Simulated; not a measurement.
A starting guess for Ba:

```xyz
1
Lattice="-2.5125 2.5125 2.5125 2.5125 -2.5125 2.5125 2.5125 2.5125 -2.5125" Properties=species:S:1:pos:R:3 pbc="T T T"
Ba     0.0000     0.0000     0.0000
```

Q: What pressure does plane-wave PAW LDA find here?

A: -1.3 GPa.

Q: Cell and atoms are relaxed under the start's symmetry. What changes?

A: The volume shrinks by 15.5 % and the energy changes by -44 meV/atom; space group Im-3m. Structure at the end of this first relaxation, on a coarse k-mesh:
```xyz
1
Lattice="-2.3756 2.3756 2.3756 2.3756 -2.3756 2.3756 2.3756 2.3756 -2.3756" Properties=species:S:1:pos:R:3 pbc="T T T"
Ba     0.0000     0.0000     0.0000
```

The LDA relaxation kept the symmetry of its start. The volume fell by over 15 % from the filed cell, which is that of ordinary bcc barium at ambient conditions: LDA overbinds this soft metal and makes its cell too small. Scalar-relativistic: spin–orbit coupling is off unless named, which matters more the heavier the elements.

Potentials: the earlier of the program's two PAW sets. The files were generated under PBE; for other functionals the program regenerates the frozen cores, and for LDA and PBEsol the local potential too.
